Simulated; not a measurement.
**AcSb in the antiNiAs structure: what the numbers say**

Level of theory: DFT, PBE, scalar-relativistic, no spin polarisation; plane waves to 600 eV with PAW datasets, Γ-centred 8×8×4 mesh, 0.05 eV Gaussian smearing; PAW files: the program's generated set soft_2.

The structure was built from a prototype; whether the compound forms in it isn't claimed.

The relaxed structure (symmetry read at 0.01 Å). The structure is hexagonal, space group P6_3/mmc (No. 194). Conventional cell: a = 4.681 Å, b = 4.681 Å, c = 8.200 Å, α = 90.00°, β = 90.00°, γ = 120.00°. Ac (site symmetry -6m2) is surrounded by 6 Sb at 3.39 Å. Sb (site symmetry -3m) has 6 Ac at 3.39 Å as nearest neighbours. (Neighbours are counted to 15 % beyond the shortest distance.)

Should it be a metal or an insulator?

Formal charges Ac³⁺, Sb³⁻ balance and leave closed shells on every ion, yet the run finds no gap: the anions' valence bands overlap the cations' empty bands by 0.4 eV on the mesh. A better functional would shrink the overlap, but with one this large it would likely leave a semimetal or metal.

How ionic is it?

Bader charges against formal ones: Ac +1.61 (+3), Sb −1.61 (−3). The cations give up 54 % of the formal charge; Bader charges stay under formal ones because the anions' density reaches into the cations' basins, the more so the higher the formal charge and the softer the anion.

How stiff is it, in energy terms?

B0·V0 = 47.1 GPa × 38.91 Å³ = 11.44 eV/atom sets the scale: near the minimum ΔE ≈ ½ B0 V0 x², with x = V/V0 − 1, and a pressure of 0.5 GPa squeezes the volume by about 1 %. At the ends of the curve: x = −5.5 % predicts 17.5 meV/atom and the run gives 19.2; x = +10.0 % predicts 56.8 meV/atom and the run gives 48.4. Compression costs more and expansion less than the parabola says, since the crystal stiffens as it shrinks; B0′ measures that.

All results together:

* Volume: 38.90 Å³/atom
* Band gap: zero (metallic)
* Density of states at the Fermi level: about 0.2 states/(eV·atom)
* Bader charges: Ac 1.61; Sb -1.61 e
* f electrons (orthogonalised atomic orbitals): Ac 0.39
* Formation energy from the elements (0 K, uncorrected): -1.13 eV/atom
* Bulk modulus (Birch–Murnaghan): 47 GPa
* Pressure derivative B0′: 4.1

Spin–orbit coupling, which matters for such heavy elements, is left out.

Wall-clock times with 4 atoms in the input, where recorded: PBE fixed-volume relaxation (7 runs), 37 to 65 s each; PBE single point, 2 min. They ran on 2 threads (processor not recorded). The times give a sense of scale, and aren't a controlled comparison. The program was a development build.
